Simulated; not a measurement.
WC-type RaSe, explained

Method: r²SCAN, scalar-relativistic; no spin polarisation; PAW, 600 eV, Γ-centred 6×6×6 mesh, 0.05 eV Gaussian smearing. The datasets are the program's generated set soft_2.

This is a trial structure: the heavier alkaline earths' oxides and chalcogenides take the rock-salt structure.

The relaxed structure (symmetry read at 0.01 Å). Symmetry: P-6m2, No. 187, hexagonal system. Conventional cell: a = 4.644 Å, b = 4.644 Å, c = 4.245 Å, α = 90.00°, β = 90.00°, γ = 120.00°. Ra (site symmetry -6m2) has 6 Se at 3.42 Å as nearest neighbours. Se (site symmetry -6m2) is surrounded by 6 Ra at 3.42 Å. (Shells end 15 % past the nearest neighbour.)

Results at this level of theory:

| Quantity | Value |
| --- | --- |
| Volume | 39.65 Å³/atom |
| Band gap | 2.15 eV |
| Smallest direct gap | 2.15 eV |
| Bader charges | Ra 1.46; Se -1.46 e |
| Formation energy from the elements (0 K, uncorrected) | -2.12 eV/atom |
| Bulk modulus (Birch–Murnaghan) | 33 GPa |
| Pressure derivative B0′ | 4.3 |
| Shear modulus (Hill) | 15.6 GPa |
| Young's modulus | 40 GPa |
| Poisson's ratio | 0.30 |
| Elastically stable | yes |

Formal charges Ra²⁺, Se²⁻ balance and leave closed shells on every ion, so a band insulator is expected, and the gap is 2.15 eV.

Problem. How ionic is it?

Solution. Bader charges against formal ones: Ra +1.46 (+2), Se −1.46 (−2). The cations give up 73 % of the formal charge; Bader charges stay under formal ones because the anions' density reaches into the cations' basins.

Problem. How stiff is it, in energy terms?

Solution. B0·V0 = 33.2 GPa × 39.65 Å³ = 8.21 eV/atom sets the scale: near the minimum ΔE ≈ ½ B0 V0 x², with x = V/V0 − 1, and a pressure of 0.3 GPa squeezes the volume by about 1 %. At the ends of the curve: x = −4.0 % predicts 6.6 meV/atom and the run gives 7.0; x = +7.0 % predicts 20.1 meV/atom and the run gives 17.9. The curve is steeper than the parabola on the compressed side and flatter on the expanded side: the bulk modulus rises with pressure.

Problem. Which Debye temperature follows from the elastic moduli?

Solution. K = 34 GPa and G = 15.6 GPa (Hill). With a density of 6.386 g/cm³ (mean mass 152.5 u, 39.65 Å³/atom), K = 33.5 and G = 15.56 GPa from the unrounded constants, v_l = √((K + 4G/3)/ρ) = 2910 m/s and v_t = √(G/ρ) = 1560 m/s. The mean [(1/v_l³ + 2/v_t³)/3]^(−1/3) is 1740 m/s, and θ_D = (ħ/k_B)(6π²/V)^(1/3) v_m ≈ 150 K, with V the volume an atom.

Kohn–Sham gaps of semilocal functionals lie under measured ones, often by a third or more. For elements this heavy, spin–orbit coupling would shift levels and gaps; it isn't included here.

Wall-clock times with 2 atoms in the input, where recorded: r2SCAN fixed-volume relaxation (5 runs), 37 to 53 s each; r2SCAN single point, 64 s; r2SCAN elastic-constant run, 6.4 min. They ran on 2 threads (processor not recorded). Each time covers all that its run computed. The program was a development build.
